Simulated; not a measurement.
**From formation energies to a reaction energy: Rb2LuH2**

Method: DFT PBE, scalar-relativistic, plane waves, PAW. Settings: cutoff 420 eV, Γ-centred meshes spaced at most about 0.3 Å⁻¹, and about 0.25 Å⁻¹ or finer for metals (2π included), Gaussian smearing. No spin polarisation.

Energies over the elements count from the elements' standard structures at the same level (H₂ as a molecule), with no fitted energy shifts.

All energies are static (0 K, no zero-point motion). With hydrogen, zero-point motion can shift formation energies by some tens of meV/atom.

A trial structure of Rb2LuH2 (reached from: CoB2Mo2 type (Immm); relaxed: space group Immm (No. 71), a = 3.622 Å, b = 6.989 Å, c = 12.274 Å) has a formation energy of 0.144 eV/atom. At its composition the lowest mixture among the elements and 3 reference phases computed alike (others may be missing) consists of these:

```json
{"phase": "Rb (solid)", "source": "element", "ΔE_f (eV/atom)": "-0.002"}
{"phase": "LuH2 (Fm-3m)", "source": "COD", "ΔE_f (eV/atom)": "-0.658"}
```

The lowest database cell of Rb (-0.002) lies slightly below the reference, hence the non-zero entry.

Question: Write the balanced decomposition and find its energy per atom, per formula unit and per mole of formula units.

Answer: Balancing Rb, Lu and H gives Rb2LuH2 → 2 Rb + LuH2. The left side holds 5 atoms, and the products take 2/5 (Rb) and 3/5 (LuH2) of them. The mixture therefore lies at 2/5 × (-0.002) + 3/5 × (-0.658) = -0.396 eV/atom. The reaction energy is -0.396 − (0.144) = -0.540 eV/atom. Times 5 atoms that is -2.700 eV per Rb2LuH2, and times 96.485 it is -261 kJ per mole of Rb2LuH2. Decomposition is downhill, so the trial structure is unstable against this mixture.
